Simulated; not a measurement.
## PaAu in the CsCl-type structure

Level of theory: DFT, PBEsol, scalar-relativistic, collinear spin; plane waves to 420 eV with PAW datasets, Γ-centred 10×10×10 mesh, 0.05 eV Gaussian smearing. The datasets are the program's generated set soft_2.

```
Pa Au
1.0
     3.53124    0.00000    0.00000
     0.00000    3.53124    0.00000
     0.00000    0.00000    3.53124
Pa Au
1 1
Direct
  0.00000 0.00000 0.00000
  0.50000 0.50000 0.50000
```

The cell came from substitution into a structure type; no database entry of this phase was matched, which doesn't show that none exists.

Magnetic state: non-magnetic, site spin moments none.

The cell is relaxed to zero pressure at this level.

The cell has space group Pm-3m (read at 0.01 Å). In it the stress is 0.04, 0.04, 0.04, 0.00, 0.00, 0.00 GPa and the largest force component 0.000 eV/Å. Each change below starts from this cell, without further relaxation. Stress is in GPa, positive in compression, in the order xx, yy, zz, yz, xz, xy; energies are counted from the cell above and are free energies with the smearing's entropy, which match forces and stress in a metal.

What happens when atom 1 (Pa) is moved by 0.02 Å along y?

The energy changes by 0.7 meV per cell, and the force on it along the shift is -0.065 eV/Å (−F/u = 3.25 eV/Å²). Stress: 0.06, 0.05, 0.06, 0.00, 0.00, 0.00.
```tsv
atom	Fx (eV/Å)	Fy	Fz
Pa1	0.000	-0.065	0.000
Au2	0.000	0.065	0.000
```

What stress follows from an engineering strain of 1 % in xz, atoms carried along?

0.04, 0.07, 0.04, 0.00, -0.16, 0.00 GPa; the energy changes by 0.2 meV per cell.
The change of the stress over the strain gives a clamped-atom stiffness of about 15.9 GPa for this component.

Spin–orbit coupling, which matters for such heavy elements, is left out. The starting moments died out; a magnetic state reached from other starts isn't excluded.

Cost: 3 timed runs behind this (inputs of 2 atoms) took 9.7 to 22 s of wall time each, on 4 threads (processor not recorded). The program was a development build.
